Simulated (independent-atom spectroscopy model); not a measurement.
**X-ray reflectivity of In / WSe₂ / B₄C / Si / SiC**

Simulated: specular X-ray reflectivity by Parratt recursion with Névot-Croce roughness and Henke factors; no beam divergence or background; θ is the grazing angle of incidence, not 2θ. Photon energy 10000 eV; layers from the top.

| layer | density (g/cm³) | thickness (nm) | roughness of its top (nm) |
| --- | --- | --- | --- |
| In | 6.74 | 8.04 | 0.83 |
| WSe₂ | 8.62 | 40.9 | 0.93 |
| B₄C | 2.43 | 50.2 | 0.94 |
| Si | 2.11 | 17.4 | 0.8 |
| SiC | 3.21 | substrate | 0.79 |

(θ (°), log₁₀ R): (0.060, -0.01), (0.070, -0.02), (0.080, -0.02), (0.090, -0.02), (0.100, -0.02), (0.110, -0.03), (0.120, -0.03), (0.130, -0.03), (0.140, -0.04), (0.150, -0.04), (0.160, -0.04), (0.170, -0.05), (0.180, -0.05), (0.190, -0.06), (0.200, -0.06), (0.210, -0.07), (0.220, -0.07), (0.230, -0.08), (0.240, -0.09), (0.250, -0.11), (0.260, -0.12), (0.270, -0.15), (0.280, -0.19), (0.290, -0.27), (0.300, -0.52), (0.310, -0.86), (0.320, -0.96), (0.330, -1.75), (0.340, -1.17), (0.350, -1.22), (0.360, -1.70), (0.370, -2.08), (0.380, -1.40), (0.390, -1.32), (0.400, -1.70), (0.410, -2.10), (0.420, -2.08), (0.430, -1.57), (0.440, -1.53), (0.450, -1.79), (0.460, -2.10), (0.470, -2.54), (0.480, -1.96), (0.490, -1.77), (0.500, -1.89), (0.510, -2.02), (0.520, -2.46), (0.530, -2.82), (0.540, -2.22), (0.550, -2.17)

The reflectivity stays below one half from 0.3° on. Away from its ends the grid shows 5 minima deeper than 0.02 in log₁₀ R, and log₁₀ R is -2.2 at 0.55°. Above the critical angle this step would barely resolve the fastest fringes.
